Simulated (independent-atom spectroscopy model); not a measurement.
X-ray reflectivity of Pt / Ag / GaN / Al₂O₃

Simulated: specular X-ray reflectivity by Parratt recursion with Névot-Croce roughness and Henke factors; no beam divergence or background; θ is the grazing angle of incidence, not 2θ. Photon energy 8047.8 eV; layers from the top.

```
layer  density (g/cm³)  thickness (nm)  roughness of its top (nm)
   Pt            18.59            6.88                       0.52
   Ag            10.33            23.9                       0.92
  GaN             5.64            47.9                       0.78
Al₂O₃             3.95       substrate                       0.59
```

```tsv
θ (°)	log₁₀ R
0.06	-0.01
0.07	-0.01
0.08	-0.01
0.09	-0.01
0.1	-0.02
0.11	-0.02
0.12	-0.02
0.13	-0.02
0.14	-0.02
0.15	-0.03
0.16	-0.03
0.17	-0.03
0.18	-0.03
0.19	-0.03
0.2	-0.04
0.21	-0.04
0.22	-0.04
0.23	-0.04
0.24	-0.04
0.25	-0.05
0.26	-0.05
0.27	-0.05
0.28	-0.05
0.29	-0.06
0.3	-0.06
0.31	-0.06
0.32	-0.07
0.33	-0.07
0.34	-0.07
0.35	-0.08
0.36	-0.08
0.37	-0.09
0.38	-0.09
0.39	-0.10
0.4	-0.10
0.41	-0.11
0.42	-0.12
0.43	-0.14
0.44	-0.15
0.45	-0.18
```

Away from its ends the grid shows no minima deeper than 0.02 in log₁₀ R, and log₁₀ R is -0.2 at 0.45°.
